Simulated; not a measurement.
Rb2WO2F4:
```
CELL_PARAMETERS angstrom
      5.30135     2.94554     0.00000
     -5.30135     2.94554     0.00000
     -0.11854     0.00000     4.81525
ATOMIC_POSITIONS crystal
  Rb 0.67702 0.32298 0.30638
  Rb 0.32298 0.67702 0.69362
  W  0.00000 0.00000 0.00000
  O  0.85290 0.14710 0.80096
  O  0.14710 0.85290 0.19904
  F  0.83169 0.69805 0.76827
  F  0.16831 0.30195 0.23173
  F  0.69805 0.83169 0.23173
  F  0.30195 0.16831 0.76827
```

Relaxed with r²SCAN.

Give charges and volumes of the independent atoms from Bader basins, r²SCAN (plane waves, PAW).



| atom | Bader charge (e) | Bader volume (Å³) |
|---|---|---|
| Rb1 | +0.91 | 24.6 |
| W3 | +3.24 | 8.6 |
| O4 | -1.11 | 16.9 |
| F6 | -0.71 | 14.7 |

Space group C2/m. The workflow started from a Materials Project entry (that database holds measured and hypothetical structures alike); the Crystallography Open Database copy checked does not list it. Whether it is the stable phase at ambient conditions was not checked. The r²SCAN relaxation kept the symmetry of its start; its stability against distortions is not shown here. No spin polarisation was allowed. No Hubbard U is applied. Scalar-relativistic: spin–orbit coupling is off unless named, which matters more the heavier the elements.

Potentials: the later of the program's two PAW sets.
